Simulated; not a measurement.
Li₃P:
```
Li3P
1.0
    4.22836     0.00000     0.00000
   -2.11418     3.66187     0.00000
    0.00000     0.00000     7.55709
Li P
6 2
Direct
  0.00000   0.00000   0.25000
  0.00000   0.00000   0.75000
  0.33333   0.66667   0.58428
  0.66667   0.33333   0.41572
  0.66667   0.33333   0.08428
  0.33333   0.66667   0.91572
  0.33333   0.66667   0.25000
  0.66667   0.33333   0.75000
```

Relaxed with r²SCAN. Independent-particle spectrum: no excitons, no local fields, no scissors shift; 0.1 eV broadening; ε₁ of the summed bands alone.

Q: Tabulate the dielectric function from DFT-r²SCAN with PAW potentials.

A: 

| E (eV) | ε₁ xx | ε₂ xx | ε₁ zz | ε₂ zz |
|---|---|---|---|---|
| 0.0 | 6.38 | 0.00 | 6.68 | 0.00 |
| 0.4 | 6.42 | 0.00 | 6.73 | 0.00 |
| 0.8 | 6.54 | 0.00 | 6.88 | 0.00 |
| 1.2 | 6.77 | 0.00 | 7.16 | 0.00 |
| 1.6 | 7.14 | 0.00 | 7.63 | 0.00 |
| 2.0 | 7.74 | 0.00 | 8.43 | 0.00 |
| 2.4 | 9.08 | 0.04 | 10.19 | 0.01 |
| 2.8 | 9.92 | 2.00 | 12.14 | 4.09 |
| 3.2 | 10.79 | 3.40 | 10.79 | 5.77 |
| 3.6 | 10.52 | 5.52 | 9.96 | 10.29 |
| 4.0 | 10.33 | 6.84 | 4.88 | 12.92 |
| 4.4 | 10.00 | 12.58 | 3.47 | 10.54 |
| 4.8 | 2.92 | 13.06 | -0.72 | 8.76 |
| 5.2 | 1.25 | 9.39 | 1.80 | 4.72 |
| 5.6 | 1.81 | 10.22 | 2.07 | 6.83 |
| 6.0 | -1.88 | 10.57 | -0.09 | 8.82 |
| 6.4 | -3.51 | 8.04 | -1.75 | 7.32 |
| 6.8 | -3.65 | 5.82 | -1.95 | 5.60 |
| 7.2 | -3.68 | 4.99 | -2.28 | 5.83 |
| 7.6 | -3.64 | 3.32 | -3.31 | 4.20 |
| 8.0 | -2.93 | 2.25 | -2.94 | 2.57 |
| 8.4 | -2.33 | 1.91 | -2.03 | 1.92 |
| 8.8 | -1.94 | 1.61 | -1.60 | 1.90 |
| 9.2 | -1.65 | 1.45 | -1.61 | 1.89 |
| 9.6 | -1.49 | 1.24 | -1.53 | 1.32 |
| 10.0 | -1.26 | 1.11 | -1.32 | 1.07 |
| 10.4 | -1.17 | 0.87 | -0.94 | 1.05 |
| 10.8 | -0.93 | 0.68 | -0.93 | 0.76 |
| 11.2 | -0.71 | 0.63 | -0.62 | 0.76 |
| 11.6 | -0.60 | 0.58 | -0.57 | 0.81 |
| 12.0 | -0.46 | 0.51 | -0.53 | 0.64 |

Q: From ε at 2.8 eV (xx: 9.92 + 2.00i), find n, k, the normal reflectivity and the absorption coefficient.

A: n = 3.17, k = 0.316, R = 27 %, α = 2kE/ħc = 90000 cm⁻¹.

With all bands, ε∞ without local fields is 6.40 (xx = yy), 6.70 (zz).

Space group P6_3/mmc. The first step of the workflow began from a Materials Project structure, measured or hypothetical; the Crystallography Open Database files this formula in space group No. 194, but the cells were not matched. Whether it is the stable phase at ambient conditions was not checked. Symmetry was held in the r²SCAN relaxation; its stability against distortions is not shown here.

Potentials: the later of the program's two PAW sets.
